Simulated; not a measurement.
Ba2LuRuN6: settings compared

The input file (plane waves):

```yaml
crystal:
  lattice:
    - [0.0, 4.20074, 4.20074]
    - [4.20074, 0.0, 4.20074]
    - [4.20074, 4.20074, 0.0]
  atoms:
    - { symbol: Lu, position: [0.0, 0.0, 0.0] }
    - { symbol: "N", position: [0.7369, 0.2631, 0.2631] }
    - { symbol: "N", position: [0.2631, 0.7369, 0.2631] }
    - { symbol: "N", position: [0.2631, 0.7369, 0.7369] }
    - { symbol: "N", position: [0.7369, 0.2631, 0.7369] }
    - { symbol: "N", position: [0.2631, 0.2631, 0.7369] }
    - { symbol: "N", position: [0.7369, 0.7369, 0.2631] }
    - { symbol: Ru, position: [0.5, 0.5, 0.5] }
    - { symbol: Ba, position: [0.25, 0.25, 0.25] }
    - { symbol: Ba, position: [0.75, 0.75, 0.75] }
  symmetry: { tolerance: 0.0003 }
kpoints:
  mp_grid: { grid: [4, 4, 4], shift: [0, 0, 0] }
magnetization:
  spin_polarized: false
scf:
  occupations: { method: fermi_dirac }
hamiltonian:
  pseudopotentials: { kind: paw }
  xc: pbe
basis:
  ecutwfc: 420
output:
  forces: true
  stress: true
  eigenvalues: true
```

Launch command:

```bash
dft run input.yaml --threads 1 --pin off --max-ram 2560MiB --backend cpu --events-out ev --progress --plain --runs-dir out
```

Origin of the cell: a known structure type with other elements, at an estimated volume, so it need not be a known compound.

The smearing width isn't typed, so it takes its default of 0.1 eV.

Output of this run (shortened):

```
SCF iter   1: F=—  HF=-34813.479275 eV  Δρ=8.82e-3  dr2=1.15e-1  defer=6
SCF iter   2: F=—  HF=-34813.457763 eV  Δρ=3.68e-3  dr2=2.63e-2  defer=10
SCF iter   3: F=—  HF=-34813.454090 eV  Δρ=1.92e-3  dr2=9.75e-3  defer=10
SCF iter   4: F=—  HF=-34813.452933 eV  Δρ=3.74e-4  dr2=1.97e-4  defer=10
SCF iter   5: F=—  HF=-34813.453076 eV  Δρ=1.59e-4  dr2=6.99e-5  defer=10
SCF iter   6: F=—  HF=-34813.453105 eV  Δρ=6.28e-5  dr2=1.54e-5  defer=12
SCF iter   7: F=—  HF=-34813.453101 eV  Δρ=9.81e-6  dr2=3.31e-7  defer=12
SCF iter   8: F=—  HF=-34813.453101 eV  Δρ=5.15e-6  dr2=1.02e-7
SCF iter   9: F=-34813.453101 eV  HF=-34813.453101 eV  Δρ=1.78e-6  dr2=1.00e-8
SCF 1 converged in 9 iterations: F = -34813.453101 eV  dr2 = 1.00e-8
SCF converged after 9 iterations
Free energy (F): -34813.453101 eV
Harris-Foulkes:  -34813.453101 eV  (|F-HF|=7.26e-9)
Internal energy: -34813.151520 eV  (E = F + TS)
E sigma→0 (E₀):  -34813.302310 eV
Entropy (-TS):   -0.301581 eV (-30.158 meV/atom)
Fermi energy:    11.210163 eV
--- Per-component energies (eV) ---
  E_band       = -158.238234
  E_kinetic    = 2035.501979
  E_local      = -11415.465975  (includes V_loc(G=0)·N_el)
  E_nonlocal   = 1295.836983
  E_hartree    = 4595.703503
  E_xc         = -1104.348974
  E_vxc        = -1225.426377  (∫ρ·V_xc dr)
  E_paw        = -22038.566636  (= ΣΔE_a)
  E_vpaw       = -40.095110  (= ΣTr[D̂ρ^β])
  E_aug_tail   = 0.000380  (compensation charges beyond the density's cutoff)
  E_ewald      = -8181.812778
  E_smearing   = -0.301581  (= −TS)
  Σ components = -34813.453101   (vs F -34813.453101, Δ=0.00e0)
--- Forces (eV/Å), atoms counted from 1 ---
  atom   1  Lu    -0.000000    -0.000000     0.000000
  atom   2  N      0.790426     0.000000     0.000000
  atom   3  N     -0.000000     0.790426    -0.000000
[… 2 lines left out …]
  atom   6  N      0.000000     0.000000     0.790426
  atom   7  N     -0.000000    -0.000000    -0.790426
  atom   8  Ru     0.000000    -0.000000     0.000000
  atom   9  Ba     0.000000    -0.000000     0.000000
  atom  10  Ba     0.000000     0.000000     0.000000
  max |Σ_I F_I| component: 4.44e-16 eV/Å
--- Stress (GPa, compression-positive) ---
        0.370312       0.000000      -0.000000
        0.000000       0.370312       0.000000
       -0.000000       0.000000       0.370312
  P = ⅓ Tr σ = 0.3703 GPa (3.703 kbar)
```

The same input was run again with these changes:

1. `basis.ecutrho_ratio` default → 8; `hamiltonian.xc` pbe → rpbe; `scf.convergence.dr2_threshold` default → 1.0e-11
2. `hamiltonian.xc` pbe → lda
3. `scf.occupations.method` fermi_dirac → methfessel_paxton; `scf.occupations.width` default → 0.01; `total_charge` default → 1
4. `kpoints.mp_grid.grid` [4, 4, 4] → [4, 3, 5]; `scf.max_iter` default → 50

| run | end | SCF iterations | P (GPa) | max force component (eV/Å) | moment (μB) | ΔE(σ→0) (meV/atom) |
| --- | --- | --- | --- | --- | --- | --- |
| base | converged | 9 | 0.37 | 0.790 | – | 0 |
| 1 | converged | 14 | 3.86 | 0.770 | – | – |
| 2 | converged | 9 | -8.95 | 0.910 | – | – |
| 3 | converged | 11 | – | 1.101 | – | – |
| 4 | converged | 8 | 0.36 | 0.796 | – | -1.06 |

Energies are compared only where functional, datasets, charge and starting cell are the same.

Caveats of the base run: no moments, though an odd count or open d shells may carry them; no spin-orbit coupling, though heavy elements are present; the k mesh is coarse if the cell is a metal.

Run 1: forces of this functional can be a tenth off on datasets made under PBE.
Run 3: charged cell with a uniform background, whose pressure depends on convention.
Run 4: the k mesh keeps only part of the crystal's symmetry.

The base run took 6.3 s of wall time on 1 CPU thread(s) of a shared host, from the program's own first density.
